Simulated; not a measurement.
Phonons of a relaxed structure of Nb by density-functional perturbation theory (low response-accuracy setting, no LO–TO term) at Γ and zone-boundary points with q components 0 or ½ of the primitive reciprocal vectors. These are PBEsol (plane waves to 420 eV, PAW, scalar-relativistic) values and carry that method's errors. Γ-centred k-mesh 20×20×20, Fermi–Dirac smearing 0.05 eV. The values are rounded to 5 cm⁻¹; in metals and narrow-gap cells they move by 10 % and more with mesh and smearing.

```yaml
crystal:
  lattice:
    - [-1.63563, 1.63563, 1.63563]
    - [1.63563, -1.63563, 1.63563]
    - [1.63563, 1.63563, -1.63563]
  atoms:
    - { symbol: Nb, position: [0.00000, 0.00000, 0.00000] }
```

Space group Im-3m (No. 229), bcc (W type).

```json
[
 {"q": "Γ", "wavenumbers (cm⁻¹; i marks imaginary)": "0 (×3)"},
 {"q": "N (½, 0, 0)", "wavenumbers (cm⁻¹; i marks imaginary)": "140, 170, 185"},
 {"q": "H (½, ½, ½)", "wavenumbers (cm⁻¹; i marks imaginary)": "220 (×3)"}
]
```

### Question
What do these wavenumbers say about the structure?

### Answer
No instability shows at these points (nothing beyond 15i cm⁻¹, the threshold used here). Other wavevectors were not sampled, so this does not prove stability.

No spin polarisation in the result.
